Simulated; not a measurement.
The relaxed structure here is a generated cell of W: the first start was made by placing the elements on the sites of a structure type, and the end was not matched to a known phase here, so it may be hypothetical. Known forms of W include space group No. 229.

A relaxed structure of W. Level of theory: r2SCAN (plane waves to 500 eV, PAW, scalar-relativistic).

```cif
data_W3
_chemical_formula_sum 'W3'
_space_group_name_H-M_alt 'P 1'
_space_group_IT_number 1
_cell_length_a 7.56240
_cell_length_b 7.56240
_cell_length_c 7.56240
_cell_angle_alpha 21.050
_cell_angle_beta 21.050
_cell_angle_gamma 21.050
loop_
_space_group_symop_operation_xyz
  'x, y, z'
loop_
_atom_site_label
_atom_site_type_symbol
_atom_site_fract_x
_atom_site_fract_y
_atom_site_fract_z
_atom_site_occupancy
W1 W 0.00000 0.00000 0.00000 1
W2 W 0.22241 0.22241 0.22241 1
W3 W 0.77759 0.77759 0.77759 1
```

Task: Find the space group and the Wyckoff positions (tolerance 0.01 Å).

Result: Space group R-3m, hexagonal axes (No. 166); a = b = 2.7627 Å, c = 22.1768 Å, α = β = 90.00°, γ = 120.00°

| atom | site | symmetry | x | y | z |
|---|---|---|---|---|---|
| W | 3a | -3m | 0.0000 | 0.0000 | 0.0000 |
| W | 6c | 3m | 0.0000 | 0.0000 | 0.2224 |

This is the AFLOW prototype A_hR3_166_ac (C19, as in Sm).

Task: Give the shortest distances between elements (the closest pairs, up to four, under 3.6 Å).

Result: W–W 2.76 Å.

The volume per atom comes out as 16.29 Å³. The band gap is no gap (metallic) and the density of states at the Fermi level is about 0.93 states/eV/atom (0.05 eV Fermi–Dirac broadening, 19×19×19 k-mesh).

No spin polarisation in the result.

The run could not lose the symmetry of its start, so the end can be a saddle point.
